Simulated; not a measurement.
B2C:
```
B2C
1.0
    3.93299     0.00000     0.00000
    0.00000     3.93299     0.00000
    0.00000     0.00000    28.00000
C B
2 4
Direct
  0.00000   0.00000   0.50000
  0.50000   0.50000   0.50000
  0.15459   0.65459   0.51913
  0.84541   0.34541   0.51913
  0.65459   0.84541   0.48087
  0.34541   0.15459   0.48087
```
Free-standing layer in the xy plane with vacuum along z and no interaction between images.

Relaxed with PBE. Special points in fractions of this cell's reciprocal vectors: M (0.500, 0.500, 0.000); Γ (0.000, 0.000, 0.000); X (0.000, 0.500, 0.000).

List the band energies nearest the valence-band maximum at these points for PBE (plane waves, PAW).

In eV from the valence-band maximum; about four levels below and three above (degenerate sets whole), none deeper than 8.9 eV; … stands for higher levels left out; points with the same levels are listed once.

```
k                    below                above
-  -----------------------  -------------------
M  -2.17 -2.17 -1.53 -1.53          2.76 2.76 …
Γ  -2.98 -2.98 -1.58 -1.42  1.42 3.50 3.54 3.54
X  -4.08 -4.08 -0.07 -0.07  2.12 2.12 4.12 4.12
```

Space group P-42_1m (buckled pentagonal (penta-graphene)-type). The layer was typed in or built on a layer type; whether it exists free-standing was not checked. Symmetry was held in the PBE relaxation; its stability against distortions is not shown here.

Potentials: the later of the program's two PAW sets.
